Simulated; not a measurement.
TaAl:
```yaml
crystal:
  lattice:
    - [2.80712, 0.00000, 0.00000]
    - [0.00000, 2.80712, 0.00000]
    - [0.00000, 0.00000, 4.15543]
  atoms:
    - { symbol: Ta, position: [0.00000, 0.00000, 0.00000] }
    - { symbol: Al, position: [0.50000, 0.50000, 0.50000] }
```

Relaxed with PBEsol. Special points in fractions of this cell's reciprocal vectors: Γ (0.000, 0.000, 0.000); X (0.000, 0.500, 0.000); M (0.500, 0.500, 0.000); Z (0.000, 0.000, 0.500); R (0.000, 0.500, 0.500); A (0.500, 0.500, 0.500).

### Question
List the band energies nearest the Fermi level at these points for DFT-PBEsol with PAW potentials.

### Answer
In eV from the Fermi level; about four levels below and three above (degenerate sets whole), none deeper than 8.9 eV; points with the same levels are listed once.

```tsv
k	below	above
Γ	-3.81 -2.57 -0.83	2.87 2.87 5.37
X	-5.78 -4.75 -3.35 -1.71	1.76 3.75 4.70
M	-1.41 -1.41 -0.66 -0.66	4.80 5.38 7.85
Z	-7.89 -7.16 -2.40 -0.34	2.16 2.16 5.41
R	-6.19 -3.23 -3.17 -1.19	0.85 1.84 3.24
A	-4.47 -3.50 -3.50	1.05 2.26 2.47
```

Space group P4/mmm (L1₀ or tetragonal B2). The start of the workflow was typed in or built on a structure type; neither database checked (COD, Materials Project) lists it. Whether it is the stable phase at ambient conditions was not checked. The PBEsol relaxation kept the symmetry of its start; whether a distortion lowers the energy is not shown. No spin polarisation was allowed. Spin–orbit coupling is left out wherever it is not named.

Potentials: the earlier of the program's two PAW sets. The files were generated under PBE; for other functionals the program regenerates the frozen cores, and for LDA and PBEsol the local potential too.
